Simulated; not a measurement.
## Data sheet: Al3Ni2 (DFT)

Al₃Ni₂:
Space group P-3m1 (No. 164); a = 4.008 Å, b = 4.008 Å, c = 4.858 Å, α = 90.00°, β = 90.00°, γ = 120.00°

```tsv
atom	site	symmetry	x	y	z
Al	1a	-3m.	0.0000	0.0000	0.0000
Al	2d	3m.	0.6667	0.3333	0.3517
Ni	2d	3m.	0.3333	0.6667	0.1462
```

Space group P-3m1 (No. 164), La2O3 or Ni2Al3 type; conventional cell a = b = 4.0084 Å, c = 4.8578 Å, α = β = 90.00°, γ = 120.00°.

Method: DFT-r²SCAN with PAW potentials. Structure relaxed to zero pressure with the same functional. Other levels are named where they apply.

**Cell and energy**

Volume per atom: 13.52 Å³
Density: 4.87 g/cm³
Formation energy from the elements (no fitted shifts): -62 kJ/mol of atoms

**Electronic structure**

Electronic character: metallic (no gap)
Density of states at the Fermi level: 0.23 states/eV per atom (mean over ±0.08 eV)

**Mechanics**

Bulk modulus (Birch–Murnaghan fit): 145 GPa
Pressure derivative B′: 4.3

**Phonons**

- Highest zone-centre frequency: 389 cm^-1
- Zone-centre stability: no imaginary mode at Γ

**Charges**

* **Bader charges**: Al +1.75 to +1.84, Ni -2.67 e

The workflow started from a Materials Project entry (that database holds measured and hypothetical structures alike); the Crystallography Open Database copy checked does not list it. Its standing as an ambient phase is unchecked. The cell was relaxed with r²SCAN under the symmetry of its start. No spin polarisation was allowed. As this level gives no gap, phonon frequencies hold no LO–TO term and depend on the k-mesh and smearing (Fermi–Dirac, 0.1 eV here). Axis ratios of metals converge slowly with the k-mesh, so a and c are less sure than the volume. The references are the lowest solids computed at this level, not always the standard phases.

Potentials: the later of the program's two PAW sets.
